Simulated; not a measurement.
TePt (Pmma), relaxed with r²SCAN (plane waves, PAW): a = 3.587 Å, b = 3.523 Å, c = 7.803 Å, α = β = γ = 90.00°.

| Item | Result |
|---|---|
| ΔH_f (eV/atom) | -0.08 |

### Question
The same phase is relaxed and computed with PBE in the same code. What are the cell and these values now?

### Answer
a = 3.6105 Å, b = 3.5366 Å, c = 7.8533 Å, α = β = γ = 90.00°.

ΔH_f (eV/atom): -0.07

Typed or built starts, not in the databases checked: TePt, Pmma (Pt on 2e, Te on 2f). All cells were relaxed under the symmetry of their starts (and spin orders); stability against distortions was not tested throughout. Rows with no word on spin ran without spin polarisation. Spin–orbit coupling is left out wherever it is not named.

Potentials: the earlier of the program's two PAW sets.

The program is a plane-wave DFT code.

Formation energies count from the lowest solids of the elements computed at the same level, not from gases.
